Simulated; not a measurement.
Task: Each is relaxed and computed with r²SCAN (plane waves, PAW). Which is the only metal?
A) Cu2SiTe3, Cc (Pearson symbol mS24)
B) SiO2, P3_121 (Si on 3a, O on 6c)
C) SiGe, R-3m (Si on 6c, Ge on 6c)
D) YSi2Ni2, I4/mmm (Y on 2a, Si on 4e, Ni on 4d)

Result: D, YSi2Ni2, I4/mmm (Y on 2a, Si on 4e, Ni on 4d). YSi2Ni2: metal; SiGe: gap 0.65 eV (indirect); Cu2SiTe3: gap 0.40 eV (indirect); SiO2: gap 6.60 eV (indirect). Typed or built starts, not in the databases checked: SiGe, R-3m (Si on 6c, Ge on 6c). Standing as an ambient phase not checked: YSi2Ni2, I4/mmm (Y on 2a, Si on 4e, Ni on 4d); Cu2SiTe3, Cc (Pearson symbol mS24). Perhaps ordered models of mixed-site phases: Cu2SiTe3, Cc (Pearson symbol mS24). All cells were relaxed under the symmetry of their starts (and spin orders); stability against distortions was not tested throughout. Rows with no word on spin ran without spin polarisation. Scalar-relativistic: spin–orbit coupling is off unless named, which matters more the heavier the elements.

Potentials: the earlier of the program's two PAW sets. The files were generated under PBE; for other functionals the program regenerates the frozen cores, and for LDA and PBEsol the local potential too.
